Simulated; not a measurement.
MgO in space group P6_3mc (No. 186; Mg on 2b, Mg on 2a, O on 2b, O on 2a) at seven volumes, r²SCAN (plane waves, PAW), shape and atoms relaxed at each. One row is withheld.

```tsv
V (Å³/atom)	P (GPa)	gap on the k-mesh (eV)
10.796	14.26	4.85
11.152	8.78	4.66
11.508	4.07	4.49
11.864	0.00	4.31
12.219	-3.50	4.14
12.575	?	?
12.931	-9.11	3.83
```

Question: Fit the shown pressures and predict the withheld one.

Answer: P = (3/2)B₀(x^(7/2) − x^(5/2))[1 + (3/4)(B′ − 4)(x − 1)] with x = (V₀/V)^(2/3). Least squares on the six rows gives V₀ = 11.864 Å³/atom, B₀ = 125 GPa, B′ = 3.95. At V = 12.575, x = 0.9619 and P = -6.49 GPa. The run itself gave -6.51 GPa.

Question: Do the same for the gap.

Answer: A parabola in y = ln(V/V₀) gives E_g = 4.31 + (-5.7)y + (1)y² eV; at y = 0.0582 that is 3.98 eV. The run gave 3.98 eV.

The first step of the workflow began from a Materials Project structure, measured or hypothetical; the Crystallography Open Database copy checked does not list it. It is not the phase usual at ambient conditions (space group No. 225). Symmetry was held in the r²SCAN relaxation; its stability against distortions is not shown here.

Potentials: the later of the program's two PAW sets.
